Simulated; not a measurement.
Input:

Input:
```yaml
crystal:
  lattice:
    - [0.0, 1.9, 1.9]
    - [1.9, 0.0, 1.9]
    - [1.9, 1.9, 0.0]
  atoms:
    - { symbol: Rh, position: [0.0, 0.0, 0.0] }
kpoints:
  mp_grid: { grid: [15, 15, 15] }
hamiltonian:
  xc: r2scan
  dispersion: d4
  pseudopotentials: { kind: paw }
scf:
  occupations: { method: gaussian, width: 0.1 }
relax:
  f_tol: 0.02
  max_steps: 150
  cell: {}
output: { eigenvalues: true }
```

Output (shortened):

```
Pseudopotential: Rh, paw, valence charge 17
Functional definition: r2SCAN
Crystal: 1 atoms, lattice volume = 13.718 Å³
Basis set: ecut = 500 eV, 339 PW (Γ), exchange–correlation on 80×80×80 points (64 copies of the dense FFT grid, shifted against one another)
Bands: 13, of which v1, the nominal top of the filled ones, is band 9 counted from 1 (8 counted from 0)
Symmetry: 48 space group operations
Space group: Fm-3m (ITA 225), of the structure as read, at distance tolerance 2.4e-5 Å
k-points: 120 of 3375
SCF iter   1: F=—  HF=-6415.546382 eV  |F-HF|=—  |Δ(HF+E_count)|=         —  Δρ=1.04e-2  dr2=3.68e-3  dr2_τ=1.00e-2  ethr=1.77e-3  ⟨swp⟩=5.3  Hψ=8842  notcnv=0
preconditioner: auto → none
SCF iter   2: F=—  HF=-6415.557460 eV  |F-HF|=—  |Δ(HF+E_count)|=   1.11e-2  Δρ=5.60e-3  dr2=1.23e-3  dr2_τ=1.69e-4  ethr=2.16e-5  ⟨swp⟩=2.0  Hψ=3561  notcnv=0  defer=32
SCF iter   3: F=—  HF=-6415.557852 eV  |F-HF|=—  |Δ(HF+E_count)|=   3.93e-4  Δρ=1.36e-3  dr2=2.48e-4  dr2_τ=2.56e-5  ethr=7.23e-6  ⟨swp⟩=2.1  Hψ=2115  notcnv=0  defer=32
SCF iter   4: F=—  HF=-6415.557799 eV  |F-HF|=—  |Δ(HF+E_count)|=   5.36e-5  Δρ=3.05e-4  dr2=3.68e-6  dr2_τ=3.45e-6  ethr=1.46e-6  ⟨swp⟩=2.5  Hψ=2311  notcnv=0  defer=32
SCF iter   5: F=—  HF=-6415.557803 eV  |F-HF|=—  |Δ(HF+E_count)|=   4.16e-6  Δρ=8.73e-5  dr2=2.21e-7  dr2_τ=6.65e-8  ethr=2.17e-8  ⟨swp⟩=2.7  Hψ=2584  notcnv=0  defer=32
SCF iter   6: F=-6415.557804 eV  HF=-6415.557804 eV  |F-HF|=3.12e-10  |Δ(HF+E_count)|=   5.68e-7  Δρ=1.11e-5  dr2=3.35e-9  dr2_τ=6.09e-9  ethr=5.88e-10  ⟨swp⟩=5.9  Hψ=7484  notcnv=0
SCF 1 converged in 6 iterations: F = -6415.557804 eV  dr2 = 3.35e-9
relax step   1: F+E_penalty+E_count = -6415.55780354 eV  Δ(F+E_penalty+E_count) = +0.000e0 eV  max|allowed force component| = 0.000e0 eV/Å  Δτ_max = 0.0000 Å  P = -2.687 GPa  Ω = 13.718 Å³  (6 SCF iters, dr2 threshold 1.00e-7 eV, accepted)
Crystal: 1 atoms, lattice volume = 13.480 Å³
Basis set: ecut = 500 eV, 331 PW (Γ), exchange–correlation on 80×80×80 points (64 copies of the dense FFT grid, shifted against one another)
iter 1 solved again at ethr=6.95e-6 eV; its pass at ethr=3.10e-3 eV (dr2=1.18e-3 eV) is discarded
SCF iter   1: F=—  HF=-6415.548396 eV  |F-HF|=—  |Δ(HF+E_count)|=         —  Δρ=2.92e-3  dr2=1.11e-3  dr2_τ=9.56e-3  ethr=6.95e-6  ⟨swp⟩=1.1  Hψ=10597  notcnv=0
preconditioner: auto → none
SCF iter   2: F=—  HF=-6415.558294 eV  |F-HF|=—  |Δ(HF+E_count)|=   9.90e-3  Δρ=2.30e-3  dr2=5.67e-4  dr2_τ=8.22e-5  ethr=6.53e-6  ⟨swp⟩=2.0  Hψ=2405  notcnv=0
SCF iter   3: F=—  HF=-6415.558132 eV  |F-HF|=—  |Δ(HF+E_count)|=   1.62e-4  Δρ=7.43e-4  dr2=4.52e-5  dr2_τ=6.10e-6  ethr=3.34e-6  ⟨swp⟩=2.4  Hψ=2229  notcnv=0
SCF iter   4: F=—  HF=-6415.558130 eV  |F-HF|=—  |Δ(HF+E_count)|=   1.65e-6  Δρ=3.26e-4  dr2=1.36e-5  dr2_τ=5.58e-7  ethr=2.66e-7  ⟨swp⟩=2.0  Hψ=2417  notcnv=0
SCF iter   5: F=—  HF=-6415.558128 eV  |F-HF|=—  |Δ(HF+E_count)|=   2.58e-6  Δρ=1.58e-4  dr2=3.21e-6  dr2_τ=9.22e-8  ethr=8.03e-8  ⟨swp⟩=1.3  Hψ=1721  notcnv=0
SCF iter   6: F=—  HF=-6415.558127 eV  |F-HF|=—  |Δ(HF+E_count)|=   6.47e-7  Δρ=6.95e-5  dr2=6.20e-7  dr2_τ=2.12e-8  ethr=1.89e-8  ⟨swp⟩=1.7  Hψ=1916  notcnv=0
SCF iter   7: F=—  HF=-6415.558127 eV  |F-HF|=—  |Δ(HF+E_count)|=   1.22e-7  Δρ=3.47e-5  dr2=1.53e-7  dr2_τ=5.66e-9  ethr=3.65e-9  ⟨swp⟩=1.1  Hψ=1604  notcnv=0
SCF iter   8: F=-6415.558127 eV  HF=-6415.558127 eV  |F-HF|=5.68e-9  |Δ(HF+E_count)|=   3.86e-8  Δρ=8.12e-6  dr2=8.35e-9  dr2_τ=3.22e-10  ethr=5.88e-10  ⟨swp⟩=4.0  Hψ=4661  notcnv=0
SCF 2 converged in 8 iterations: F = -6415.558127 eV  dr2 = 8.35e-9
relax step   2: F+E_penalty+E_count = -6415.55812692 eV  Δ(F+E_penalty+E_count) = -3.234e-4 eV  max|allowed force component| = 0.000e0 eV/Å  Δτ_max = 0.0000 Å  P = +2.415 GPa  Ω = 13.480 Å³  energy of the carried Pulay correction = +5.333e-5 eV  (8 SCF iters, …
Crystal: 1 atoms, lattice volume = 13.592 Å³
iter 1 solved again at ethr=1.64e-6 eV; its pass at ethr=3.10e-3 eV (dr2=2.79e-4 eV) is discarded
SCF iter   1: F=—  HF=-6415.556701 eV  |F-HF|=—  |Δ(HF+E_count)|=         —  Δρ=1.46e-3  dr2=2.83e-4  dr2_τ=2.14e-3  ethr=1.64e-6  ⟨swp⟩=2.0  Hψ=10418  notcnv=0
preconditioner: auto → none
SCF iter   2: F=—  HF=-6415.558970 eV  |F-HF|=—  |Δ(HF+E_count)|=   2.27e-3  Δρ=1.22e-3  dr2=1.64e-4  dr2_τ=2.29e-5  ethr=1.64e-6  ⟨swp⟩=2.0  Hψ=2401  notcnv=0
SCF iter   3: F=—  HF=-6415.558924 eV  |F-HF|=—  |Δ(HF+E_count)|=   4.59e-5  Δρ=4.03e-4  dr2=1.44e-5  dr2_τ=1.73e-6  ethr=9.64e-7  ⟨swp⟩=2.3  Hψ=2210  notcnv=0
SCF iter   4: F=—  HF=-6415.558920 eV  |F-HF|=—  |Δ(HF+E_count)|=   3.92e-6  Δρ=1.75e-4  dr2=3.97e-6  dr2_τ=1.67e-7  ethr=8.50e-8  ⟨swp⟩=2.1  Hψ=2401  notcnv=0
SCF iter   5: F=—  HF=-6415.558919 eV  |F-HF|=—  |Δ(HF+E_count)|=   7.46e-7  Δρ=8.79e-5  dr2=1.01e-6  dr2_τ=2.90e-8  ethr=2.34e-8  ⟨swp⟩=1.1  Hψ=1647  notcnv=0
SCF iter   6: F=—  HF=-6415.558919 eV  |F-HF|=—  |Δ(HF+E_count)|=   2.02e-7  Δρ=4.03e-5  dr2=2.11e-7  dr2_τ=7.30e-9  ethr=5.91e-9  ⟨swp⟩=1.5  Hψ=1813  notcnv=0
SCF iter   7: F=-6415.558919 eV  HF=-6415.558919 eV  |F-HF|=3.78e-8  |Δ(HF+E_count)|=   4.11e-8  Δρ=2.06e-5  dr2=5.47e-8  dr2_τ=2.09e-9  ethr=5.88e-10  ⟨swp⟩=4.0  Hψ=4558  notcnv=0
SCF 3 converged in 7 iterations: F = -6415.558919 eV  dr2 = 5.47e-8
relax step   3: F+E_penalty+E_count = -6415.55891902 eV  Δ(F+E_penalty+E_count) = -7.921e-4 eV  max|allowed force component| = 0.000e0 eV/Å  Δτ_max = 0.0000 Å  P = -0.046 GPa  Ω = 13.592 Å³  energy of the carried Pulay correction = +2.820e-5 eV  (7 SCF iters, …
Crystal: 1 atoms, lattice volume = 13.592 Å³
iter 1 solved again at ethr=2.23e-8 eV; its pass at ethr=3.10e-3 eV (dr2=3.80e-6 eV) is discarded
SCF iter   1: F=—  HF=-6415.558891 eV  |F-HF|=—  |Δ(HF+E_count)|=         —  Δρ=2.80e-5  dr2=6.59e-8  dr2_τ=5.66e-8  ethr=2.23e-8  ⟨swp⟩=2.9  Hψ=13006  notcnv=0
preconditioner: auto → none
SCF iter   2: F=—  HF=-6415.558892 eV  |F-HF|=—  |Δ(HF+E_count)|=   9.40e-7  Δρ=1.03e-5  dr2=5.00e-9  dr2_τ=3.31e-9  ethr=3.87e-10  ⟨swp⟩=2.1  Hψ=2432  notcnv=0
SCF iter   3: F=—  HF=-6415.558892 eV  |F-HF|=—  |Δ(HF+E_count)|=  1.96e-10  Δρ=5.25e-6  dr2=4.67e-10  dr2_τ=5.39e-10  ethr=2.94e-11  ⟨swp⟩=2.3  Hψ=2171  notcnv=0
SCF iter   4: F=—  HF=-6415.558892 eV  |F-HF|=—  |Δ(HF+E_count)|=  7.83e-10  Δρ=4.81e-7  dr2=1.07e-11  dr2_τ=1.08e-11  ethr=2.75e-12  ⟨swp⟩=2.8  Hψ=2597  notcnv=0
SCF iter   5: F=-6415.558892 eV  HF=-6415.558892 eV  |F-HF|=0.00e0  |Δ(HF+E_count)|=  2.73e-12  Δρ=6.03e-8  dr2=2.60e-13  dr2_τ=6.61e-14  ethr=1.00e-12  ⟨swp⟩=5.0  Hψ=5707  notcnv=0
SCF 4 converged in 5 iterations: F = -6415.558892 eV  dr2 = 2.60e-13
relax step   4: F+E_penalty+E_count = -6415.55889208 eV  Δ(F+E_penalty+E_count) = +2.693e-5 eV  max|allowed force component| = 0.000e0 eV/Å  Δτ_max = 0.0000 Å  P = -0.049 GPa  Ω = 13.592 Å³  stress off target by 4.90e-2 GPa  SCF on the basis re-selected at …
basis re-selected at this cell: Δ(F+E_penalty+E_count) = +2.693e-5 eV, ΔP = -0.003 GPa vs the last step
SCF converged after 5 iterations
Stability not checked: this state was not tested for a lower state beside it, because too few of the mixer's solves of this state at the end of the SCF gave a …
Free energy (F): -6415.558892 eV
Harris-Foulkes:  -6415.558892 eV  (|F-HF|=0.00e0)
Internal energy: -6415.552701 eV  (E = F + TS)
E sigma→0 (E₀):  -6415.555797 eV
Entropy (-TS):   -0.006191 eV (-6.191 meV/atom)
Fermi energy:    22.547965 eV
--- Per-component energies (eV) ---
  E_band       = -97.738722
  E_kinetic    = 573.497306
  E_local      = -1549.761587  (includes V_loc(G=0)·N_el)
  E_nonlocal   = 355.267932
  E_hartree    = 545.521822
  E_xc         = -216.979277
  E_vxc        = -314.380118  (∫ρ·V_xc dr)
  E_paw        = -3604.181707  (= ΣΔE_a)
  E_vpaw       = -274.670107  (= ΣTr[D̂ρ^β])
  E_aug_tail   = 0.000664  (compensation charges beyond the density's cutoff)
  E_vtau       = 21.263524  (kinetic-family band-sum trace: ∫τ·v_τ [+ j·A + Jᵃ·Aᵃ] dr)
  E_ewald      = -2518.264038
  E_disp       = -0.283856  (pairwise vdW)
  E_core_change = -0.369959  (= ΣΔE_core)
  E_smearing   = -0.006191  (= −TS)
  E_closure    = 0.000000  (closes the sum)
  Σ components = -6415.558892   (vs F -6415.558892, Δ=0.00e0)
  [band-id]    e_kinetic+e_local+e_nonlocal+2·e_hartree+e_vxc+e_vpaw+e_augmentation_tail+e_vtau = -97.738743   (vs E_band -97.738722, Δ=-2.17e-5)
--- Forces (eV/Å), atoms counted from 1 ---
  atom   1  Rh     0.00000000     0.00000000     0.00000000
  max |Σ_I F_I| component: 0.0 eV/Å
--- Stress (GPa, compression-positive) ---
       -0.048969       0.000000       0.000000
        0.000000      -0.048969       0.000000
        0.000000       0.000000      -0.048969
  P = ⅓ Tr σ = -0.0490 GPa (-0.490 kbar)
--- Band table (eV; the first three rows and the last of 120) ---
  k-point 0: bands = ["-58.6544", "-25.2746", "-25.2746", "-25.2746", "14.2997", "19.3052", "19.3052", "19.3052", "21.4366", "21.4366", "39.0006", "44.7008", "44.7008"]
  k-point 1: bands = ["-58.6489", "-25.3107", "-25.2795", "-25.2795", "14.4881", "19.2221", "19.3787", "19.3787", "21.3965", "21.3965", "39.2700", "43.7804", "44.9736"]
  k-point 2: bands = ["-58.6332", "-25.4121", "-25.2931", "-25.2931", "15.0139", "19.0362", "19.5548", "19.5548", "21.3294", "21.3294", "39.9506", "41.9630", "45.7567"]
  k-point 119: bands = ["-58.4833", "-25.8250", "-25.7884", "-25.5686", "17.2577", "18.2518", "18.8442", "21.2528", "23.5172", "32.3911", "32.4682", "34.8846", "36.3650"]
--- Relaxed structure (3 steps of the walk, 3 accepted, 1 SCFs on fresh bases) ---
  F+E_penalty+E_count = -6415.55889208 eV   max|allowed force component| = 0.000e0 eV/Å   (the final SCF, on the basis selected at the relaxed cell)
  cell:  # Å, volume = 13.5917 Å³
    - [0.0, 1.8941512851620124, 1.8941512851620124]
    - [1.8941512851620124, 0.0, 1.8941512851620124]
    - [1.8941512851620124, 1.8941512851620124, 0.0]
  atoms:
    - { symbol: Rh, position: [0.0, 0.0, 0.0] }
```

Cost: about 15 core-seconds (a rough figure) on shared cores.

The r²SCAN+D4 relaxation kept the symmetry of its start. No spin polarisation was allowed. The pairwise dispersion correction was not fitted to metals. Spin–orbit coupling is left out wherever it is not named.

Potentials: the later of the program's two PAW sets.

The program is a plane-wave DFT code.
